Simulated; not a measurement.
One stationary structure of Ti. Space group P6₃/mmc (No. 194), hcp (Mg type). All values below come from PBE (plane waves to 420 eV, PAW, scalar-relativistic).

```xyz
2
Lattice="2.9389 0.0000 0.0000 -1.4694 2.5451 0.0000 0.0000 0.0000 4.6500" Properties=species:S:1:pos:R:3 pbc="T T T"
Ti     0.0000     1.6967     3.4875
Ti     1.4694     0.8484     1.1625
```

```yaml
volume_per_atom: 17.39 Å³
band_gap: zero (metallic)
Density of states at the Fermi level: about 0.97 states/eV/atom (0.05 eV Fermi–Dirac broadening, 18×18×10 k-mesh)
shortest_distances: Ti–Ti 2.88 Å
k-mesh: 18×18×10
```

No spin polarisation in the result.

The run could not lose the symmetry of its start; a randomly shaken copy of 2 atoms returns to this structure.

All atoms sit on sites fixed by symmetry, so only the cell could relax.
